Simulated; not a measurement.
Which starts lead to the lowest Ta5F2 cell?

Theory: DFT PBE, scalar-relativistic, plane waves, PAW. The screen uses 420 eV, coarse Γ-centred meshes (up to 0.6 Å⁻¹ on the start cell), Gaussian smearing of 0.2 eV, tolerances of 0.08 eV/Å and 0.8 GPa and 16 steps at most, with the symmetry of each start kept. No spin polarisation. Energies are free energies per atom, good to about 0.1 eV/atom between metallic cells, end volumes are rough, and groups of ends are read at 0.1 Å.

The candidates are structure types from databases with the species swapped, cells proposed by chemical analogy and random cells on Wyckoff sites, with guessed sizes.

```
 #                     made from                        sites  V start (Å³/atom)
 1  proposed by analogy (I4/mmm)          Ta 4e, 4e, 2a; F 4e               15.6
 2         random sites (P4/mmm)              Ta 4j, 1c; F 2g               16.0
 3         random sites (I4/mmm)              Ta 2b, 8i; F 4e               16.6
 4         random sites (P6/mmm)          Ta 3f, 1b, 1a; F 2c               15.2
 5           random sites (Pmmm)              Ta 4x, 1d; F 2p               14.8
 6         random sites (P6/mmm)          Ta 3g, 1a, 1b; F 2d               14.8
 7           random sites (Cmmm)          Ta 8n, 2a; F 2d, 2c               17.8
 8             Ta2O5 cell (P2/m)          Ta 2n, 2m, 1c; F 2m               18.8
 9           random sites (P4mm)              Ta 4d, 1b; F 2c               18.6
10             Ta2O5 cell (Pmmm)  Ta 2q, 1h, 1b, 1e; F 1d, 1a               17.3
11            Ga2Te5 cell (I4/m)              Ta 8h, 2a; F 4d               16.7
12            Cu5Ge2 cell (R-3m)          Ta 6c, 6c, 3a; F 6c               14.7
13  proposed by analogy (I4/mmm)          Ta 4e, 4e, 2a; F 4e               15.0
14          random sites (P-62m)              Ta 2c, 3g; F 2d               15.4
15           random sites (R-3m)              Ta 9e, 6c; F 6c               15.7
16         random sites (I4/mmm)              Ta 8f, 2b; F 4e               17.5
17          random sites (F-43m)         Ta 4a, 16e; F 4b, 4d               18.1
18         random sites (P4/mmm)          Ta 4j, 1d; F 1b, 1a               17.3
19         random sites (P6/mmm)          Ta 3f, 1a, 1b; F 2d               17.1
20            Li5Sn2 cell (R-3m)          Ta 3b, 6c, 6c; F 6c               17.5
21           random sites (R-3m)              Ta 9d, 6c; F 6c               18.5
22   proposed by analogy (P-3m1)          Ta 1a, 2d, 2d; F 2d               15.6
23  proposed by analogy (P4/mbm)              Ta 8i, 2d; F 4h               14.6
24         random sites (P6/mmm)          Ta 3g, 2c; F 1b, 1a               18.3
25           random sites (Cmmm)          Ta 4l, 2a, 4k; F 4f               16.9
26          random sites (F-43m)         Ta 4d, 16e; F 4b, 4c               18.0
27          random sites (P-3m1)          Ta 3f, 2d; F 1a, 1b               18.8
28           random sites (Cmmm)              Ta 8m, 2c; F 4i               15.4
```

Question: Which candidates end lowest after the short relaxation, and how do the others rank?

Answer: The lowest end has space group P-3m1 (No. 164) and 16.8 Å³/atom; only candidate 22 reaches it. The lowest start before relaxing, candidate 22, is that one. 2 other ends lie within 0.1 eV/atom of it, so the top isn't resolved yet.

| # | E start (eV/atom) | E end (eV/atom) | end group | V end (Å³/atom) | finished | same end as |
| --- | --- | --- | --- | --- | --- | --- |
| 22 | 0.04 | 0.00 | P-3m1 | 16.8 | yes | - |
| 25 | 2.51 | 0.03 | P4/mmm | 15.1 | stopped early | - |
| 1 | 0.35 | 0.04 | I4/mmm | 18.0 | stopped early | - |
| 8 | 1.67 | 0.32 | P2/m | 16.5 | stopped early | - |
| 11 | 1.19 | 0.35 | I4/m | 16.1 | yes | - |
| 13 | 1.11 | 0.60 | I4/mmm | 15.4 | stopped early | - |
| 12 | 1.58 | 0.67 | R-3m | 17.0 | stopped early | - |
| 15 | 5.37 | 0.70 | R-3m | 17.2 | yes | - |
| 28 | 2.17 | 0.76 | Cmmm | 17.8 | yes | - |
| 7 | 1.90 | 0.77 | Cmmm | 16.7 | yes | - |
| 20 | 1.17 | 1.04 | R-3m | 16.7 | yes | - |
| 23 | 1.98 | 1.13 | P4/mbm | 17.5 | yes | - |
| 24 | 2.81 | 1.15 | P6/mmm | 17.8 | yes | - |
| 27 | 2.88 | 1.15 | P6/mmm | 17.8 | yes | 24 |
| 18 | 4.08 | 1.16 | P4/mmm | 20.3 | yes | - |
| 9 | 2.16 | 1.26 | P4mm | 19.0 | yes | - |
| 3 | 2.86 | 1.28 | I4/mmm | 18.3 | yes | - |
| 14 | 3.35 | 1.33 | P-62m | 18.3 | yes | - |
| 16 | 5.19 | 1.36 | I4/mmm | 18.2 | yes | - |
| 19 | 2.39 | 1.40 | P6/mmm | 18.9 | yes | - |
| 26 | 1.79 | 1.48 | F-43m | 21.0 | yes | - |
| 17 | 7.21 | 1.48 | F-43m | 20.9 | yes | 26 |
| 10 | 1.57 | 1.54 | Pmmm | 17.8 | yes | - |
| 21 | 5.72 | 1.55 | R-3m | 20.4 | stopped early | - |
| 2 | 7.08 | 2.19 | P4/mmm | 23.6 | yes | - |
| 5 | 13.24 | 2.23 | Pmmm | 27.1 | yes | - |
| 4 | 6.70 | 2.34 | P6/mmm | 25.9 | yes | - |
| 6 | 9.88 | 2.34 | P6/mmm | 25.9 | yes | 4 |

Energies count from the lowest end; groups are read at 0.1 Å. Cells stopped early, at the step cap or the time limit, are upper bounds. Ends are matched loosely, so a merged end can be a slightly distorted copy, and ends listed apart can be strained forms of one structure.

These runs have no spin–orbit coupling, which can matter for Ta. A magnetic state wasn't ruled out in cells without spin, among them P-3m1, R-3m, Cmmm. The runs shown took about 32 CPU minutes on Arm Neoverse V2, a shared host. Some candidate types were left out of the draw beforehand, so a known form may be missing.
